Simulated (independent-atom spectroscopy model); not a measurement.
Simulated: specular X-ray reflectivity by Parratt recursion with Névot-Croce roughness and Henke factors; no beam divergence or background; θ is the grazing angle of incidence, not 2θ. Photon energy 8047.8 eV (λ = 1.5406 Å).

Q: A film of MgF₂ lies on Si (density 2.33 g/cm³, roughness 0.59 nm). What thickness, density and surface roughness give this curve?

```tsv
θ (°)	log₁₀ R
0.09	0.00
0.13	-0.01
0.17	-0.01
0.21	-0.01
0.25	-0.20
0.29	-1.08
0.33	-1.42
0.37	-1.49
0.41	-1.93
0.45	-2.28
0.49	-2.19
0.53	-2.29
0.57	-2.64
0.61	-2.88
0.65	-2.78
0.69	-2.81
0.73	-3.07
0.77	-3.33
0.81	-3.26
0.85	-3.22
0.89	-3.39
0.93	-3.66
0.97	-3.68
1.01	-3.59
1.05	-3.66
1.09	-3.89
1.13	-4.03
1.17	-3.95
1.21	-3.93
1.25	-4.08
1.29	-4.28
1.33	-4.28
1.37	-4.21
1.41	-4.28
1.45	-4.46
1.49	-4.56
1.53	-4.50
1.57	-4.49
1.61	-4.62
1.65	-4.77
1.69	-4.77
1.73	-4.73
1.77	-4.78
1.81	-4.92
1.85	-5.00
1.89	-4.97
1.93	-4.97
1.97	-5.07
2.01	-5.18
2.05	-5.20
2.09	-5.18
2.13	-5.23
2.17	-5.33
2.21	-5.40
2.25	-5.39
2.29	-5.40
2.33	-5.48
2.37	-5.57
2.41	-5.60
2.45	-5.59
```

A: The curve was made with thickness 24.2 nm, density 3.01 g/cm³ and roughness 0.29 nm. In a fit the fringe spacing fixes the thickness, the fringe contrast, and the critical angle where the film's is the higher one, the density, and the decay at high angle the roughness. Three successive clear minima on this grid, from 1.69° to 2.05°, give λ/(2Δsin θ) ≈ 25 nm without a refraction correction.
